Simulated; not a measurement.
LaAs:
```xyz
2
Lattice="0.0000 3.0973 3.0973 3.0973 0.0000 3.0973 3.0973 3.0973 0.0000" Properties=species:S:1:pos:R:3 pbc="T T T"
La     0.0000     0.0000     0.0000
As     3.0973     3.0973     3.0973
```

This is the PBE-relaxed structure.

**Question.** All from DFT-PBE with PAW potentials, unless another level is named. Predict the electronic character.

**Answer.** metallic (no gap).

**Question.** What about the formation energy from the elements (no fitted shifts)?

**Answer.** -1.57 eV/atom.

**Question.** Predict the density of states at the Fermi level.

**Answer.** 0.04 states/eV per atom (mean over ±0.08 eV).

Space group Fm-3m (rock salt). The first step of the workflow began from a Materials Project structure, measured or hypothetical; the Crystallography Open Database files this formula in space group No. 225, but the cells were not matched. Whether it is the stable phase at ambient conditions was not checked. Symmetry was held in the PBE relaxation; whether a distortion lowers the energy is not shown. A small band overlap can be real or an error of a semilocal functional. The references are the lowest solids computed at this level, not always the standard phases. Spin–orbit coupling is left out wherever it is not named.

Potentials: the later of the program's two PAW sets.
